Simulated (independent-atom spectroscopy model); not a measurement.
# X-ray reflectivity of SiO₂ / AlN / InSb / WSe₂ / Al₂O₃

Model calculation of the specular X-ray reflectivity by Parratt recursion with Névot-Croce roughness and Henke factors; no beam divergence or background; θ is the grazing angle of incidence, not 2θ. Photon energy 8047.8 eV; layers from the top.

```csv
layer,density (g/cm³),thickness (nm),roughness of its top (nm)
SiO₂,1.96,2.16,0.33
AlN,2.95,6.32,0.72
InSb,5.34,7.97,0.49
WSe₂,9.23,12.3,0.55
Al₂O₃,3.95,substrate,0.64
```

(θ (°), log₁₀ R): (0.080, -0.01), (0.110, -0.01), (0.140, -0.01), (0.170, -0.02), (0.200, -0.02), (0.230, -0.04), (0.260, -0.06), (0.290, -0.12), (0.320, -0.29), (0.350, -0.63), (0.380, -0.74), (0.410, -0.79), (0.440, -1.15), (0.470, -1.72), (0.500, -1.90), (0.530, -2.23), (0.560, -2.66), (0.590, -2.05), (0.620, -1.79), (0.650, -1.83), (0.680, -2.10), (0.710, -2.66), (0.740, -3.46), (0.770, -3.47), (0.800, -3.63), (0.830, -4.75), (0.860, -3.80), (0.890, -3.36), (0.920, -3.35), (0.950, -3.54), (0.980, -3.46), (1.010, -3.19), (1.040, -3.08), (1.070, -3.18), (1.100, -3.49), (1.130, -3.97), (1.160, -4.02), (1.190, -3.83), (1.220, -3.88), (1.250, -4.11), (1.280, -4.18), (1.310, -3.99), (1.340, -3.94), (1.370, -4.12), (1.400, -4.70), (1.430, -6.21), (1.460, -4.83), (1.490, -4.60), (1.520, -4.80), (1.550, -4.94)

The reflectivity stays below one half from 0.35° on. Away from its ends the grid shows 6 minima deeper than 0.02 in log₁₀ R, and log₁₀ R is -4.9 at 1.55°.
